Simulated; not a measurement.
ZnSnO3:
```cif
data_O6Sn2Zn2
_chemical_formula_sum 'Zn2 Sn2 O6'
_space_group_name_H-M_alt 'P 1'
_space_group_IT_number 1
_cell_length_a 5.57672
_cell_length_b 5.57672
_cell_length_c 5.57672
_cell_angle_alpha 56.393
_cell_angle_beta 56.393
_cell_angle_gamma 56.393
loop_
_space_group_symop_operation_xyz
  'x, y, z'
loop_
_atom_site_label
_atom_site_type_symbol
_atom_site_fract_x
_atom_site_fract_y
_atom_site_fract_z
_atom_site_occupancy
Zn1 Zn 0.29384 0.29384 0.29384 1
Zn2 Zn 0.79384 0.79384 0.79384 1
Sn1 Sn 0.01178 0.01178 0.01178 1
Sn2 Sn 0.51178 0.51178 0.51178 1
O1 O 0.72467 0.11732 0.40267 1
O2 O 0.40267 0.72467 0.11732 1
O3 O 0.11732 0.40267 0.72467 1
O4 O 0.90267 0.61732 0.22467 1
O5 O 0.22467 0.90267 0.61732 1
O6 O 0.61732 0.22467 0.90267 1
```

Relaxed with r²SCAN. Plane-wave PAW r²SCAN gives a gap of 2.00 eV.

Q: What gap does HSE06 give on the same cell (PAW)?

A: 3.14 eV, 1.14 eV more. The hybrid was solved on a coarser mesh and at special points; its gap is the smallest among all of these.

Cost on shared cores: the r²SCAN run (SCF on a 7×7×7 mesh, then bands and DOS) about 6 core-minutes (a rough figure), the HSE06 run (SCF on 4×4×4, then a few points) roughly 2.6 core-minutes; the tasks are unlike.

Space group R3c. Symmetry was held in the r²SCAN relaxation. Scalar-relativistic: spin–orbit coupling is off unless named, which matters more the heavier the elements.

Potentials: the later of the program's two PAW sets.
